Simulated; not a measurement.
Input:

ScRh$_{3}$N:
```xyz
5
Lattice="4.0765 0.0000 0.0000 0.0000 4.0765 0.0000 0.0000 0.0000 4.0765" Properties=species:S:1:pos:R:3 pbc="T T T"
Sc     0.0000     0.0000     0.0000
Rh     0.0000     2.0383     2.0383
Rh     2.0383     0.0000     2.0383
Rh     2.0383     2.0383     0.0000
N      2.0383     2.0383     2.0383
```
The run is spin-polarised, with small parallel moments on the Rh atoms (about 0.2 μB each).

This is the r²SCAN-relaxed structure.

**Question.** All from r²SCAN (plane waves, PAW), unless another level is named. Give the electronic character.

**Answer.** metallic (no gap).

**Question.** And the density of states at the Fermi level?

**Answer.** 0.59 states/eV per atom (mean over ±0.08 eV).

**Question.** What about the formation energy from the elements (no fitted shifts)?

**Answer.** -0.42 eV/atom.

Space group Pm-3m (anti-perovskite). The start of the workflow was typed in or built on a structure type; neither database checked (COD, Materials Project) lists it. Its standing as an ambient phase is unchecked. The r²SCAN relaxation kept the symmetry of its start; whether a distortion lowers the energy is not shown. Magnetic state: ferromagnetic, the only order run, not a proven ground state. Other orbital occupations within this spin state were not tried. No Hubbard U is applied. The references are the lowest solids computed at this level, not always the standard phases (solids in place of the gases). Spin–orbit coupling is left out wherever it is not named.

Potentials: the earlier of the program's two PAW sets. The files were generated under PBE; for other functionals the program regenerates the frozen cores, and for LDA and PBEsol the local potential too.
